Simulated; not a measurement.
Consider the following.

TiPbO3:
```xyz
5
Lattice="3.8605 0.0000 0.0000 0.0000 3.8605 0.0000 0.0000 0.0000 4.2594" Properties=species:S:1:pos:R:3 pbc="T T T"
Ti     1.9303     1.9303     1.9842
Pb     0.0000     0.0000     0.0253
O      1.9303     1.9303     3.7458
O      1.9303     0.0000     1.6075
O      0.0000     1.9303     1.6075
```

This is the PBEsol-relaxed structure. x, y and z are the axes in which the lattice vectors are written.

### Question
All from DFT-PBEsol with PAW potentials, unless another level is named. Give the piezoelectric stress constants (proper, relaxed ions, C/m²).

### Answer
e15 = e24 = 4.11, e31 = e32 = 1.70, e33 = 3.72.

### Question
What about the elastic constants (relaxed ions, GPa)?

### Answer
C11 = 240, C12 = 103, C13 = 72.2, C33 = 43.2, C44 = 54.7, C66 = 99.5.

Space group P4mm. Symmetry was held in the PBEsol relaxation. No spin polarisation was allowed. Spin–orbit coupling is left out wherever it is not named.

Potentials: the later of the program's two PAW sets.
